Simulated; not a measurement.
How far is this LaPt2 from the hull?

All numbers below come from DFT PBE, scalar-relativistic, plane waves, PAW. Settings: cutoff 420 eV, Γ-centred meshes spaced at most about 0.3 Å⁻¹, and about 0.25 Å⁻¹ or finer for metals (2π included), Gaussian smearing. No spin polarisation.

The zero of energy is the elements' standard structures at the same level; no fitted shifts are applied.

Temperature and zero-point effects are left out. These runs have no spin–orbit coupling, which can matter for Pt.

The competitors are the elements and 6 reference phases of this chemical system (from databases or known types: La3Pt4, La7Pt3, LaPt, LaPt2, LaPt3, LaPt5), relaxed at the same level; other known phases may be missing.

The candidate was reached from: ZrSe2 type (P-3m1), changed on relaxing.

```
La Pt
1.0
     4.51134    0.00000    0.00000
    -2.25567    3.90694    0.00000
     0.00000    0.00000    3.96055
La Pt
1 2
Cartesian
  0.0000 0.0000 0.0000
  0.0000 2.6046 1.9803
  2.2557 1.3023 1.9803
```

Task: Where does it stand against these competitors?

Result: Not the lowest form: another structure of the same formula lies lower. Its formation energy is -0.979 eV/atom. The lowest competing phase at this composition is this:

| phase | space group | source | share of atoms | ΔE_f (eV/atom) |
| --- | --- | --- | --- | --- |
| LaPt2 | Fd-3m (No. 227) | COD | 1.0000 | -1.067 |

The candidate lies 88 meV/atom above this phase (89 meV/atom from unrounded values). The candidate matches no cell in the subsets of the Crystallography Open Database and the Materials Project at hand. It is metastable at best. Whether it is a true minimum wasn't tested by phonons. It has the AlB2 type.
